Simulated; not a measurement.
Ti$_{2}$NO$_{2}$:
```yaml
crystal:
  lattice:
    - [2.94146, 0.00000, 0.00000]
    - [-1.47073, 2.54738, 0.00000]
    - [0.00000, 0.00000, 35.00000]
  atoms:
    - { symbol: O, position: [0.33333, 0.66667, 0.43469] }
    - { symbol: Ti, position: [0.66667, 0.33333, 0.46203] }
    - { symbol: N, position: [0.00000, 0.00000, 0.49625] }
    - { symbol: Ti, position: [0.33333, 0.66667, 0.53674] }
    - { symbol: O, position: [0.00000, 0.00000, 0.56531] }
```
The run is spin-polarised, in the lower in energy of the two orders tried: ferromagnetic.
The layer is periodic in x and y and isolated along z.

Relaxed with r²SCAN+D4.

### Question
All from plane-wave PAW r²SCAN+D4, unless another level is named. Give the net moment.

### Answer
0.13 μB per atom.

### Question
Next, the Bader charges?

### Answer
O -1.17 to -1.14, Ti +1.92 to +2.14, N -1.75 e.

Space group P3m1 (M2XT2 MXene (mixed sites)-type). The layer was typed in or built on a layer type; whether it exists free-standing was not checked. Symmetry was held in the r²SCAN+D4 relaxation; its stability against distortions is not shown here. Magnetic state: ferromagnetic, lower in energy than the one antiferromagnetic order tried (in a doubled cell), but not a proven ground state. Other orbital occupations within this spin state were not tried. No Hubbard U is applied.

Potentials: the later of the program's two PAW sets.
